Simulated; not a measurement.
A distorted cell of SnS₂ (CdI2 type):

```
CELL_PARAMETERS angstrom
      7.25207     0.00000     0.00000
     -1.81302     3.14024     0.00000
      0.00000     0.00000     5.57350
ATOMIC_POSITIONS crystal
  Sn 0.00000 0.00000 0.95335
  Sn 0.50000 0.00000 0.00000
  S  0.16667 0.66667 0.26443
  S  0.66667 0.66667 0.26443
  S  0.33333 0.33333 0.73557
  S  0.83333 0.33333 0.73557
```

The numbers are results of PBEsol-D3(BJ) (plane waves to 420 eV, PAW, scalar-relativistic), not measurements. k mesh 9×9×5 (Γ-centred), Fermi-Dirac smearing 0.05 eV. Energies are smeared free energies. Compression counts positive. SnS2 was relaxed with its symmetry unable to fall.

**Question.** Predict the force on every atom, in eV/Å.

**Answer.** 
```csv
atom,Fx,Fy,Fz
Sn1,0.412,0.238,3.185
Sn2,-0.410,-0.237,1.252
S3,-0.278,-0.161,-1.145
S4,0.301,0.174,-0.785
S5,0.650,0.375,-0.973
S6,-0.676,-0.390,-1.534
```

**Question.** What is the stress tensor (GPa)?

**Answer.** 
```
   1.69     0.01    -0.04
   0.01     1.68    -0.02
  -0.04    -0.02    -0.20
```
The pressure, a third of the trace, is 1.06 GPa.

**Question.** In it atom 1 sits (0.000, 0.000, -0.260) Å away from its relaxed site. What is its energy relative to the relaxed cell?

**Answer.** 421 meV/cell.

(A displaced cell: forces are minus the slopes of the energy, force constants its curvatures, and phonons follow from these.)
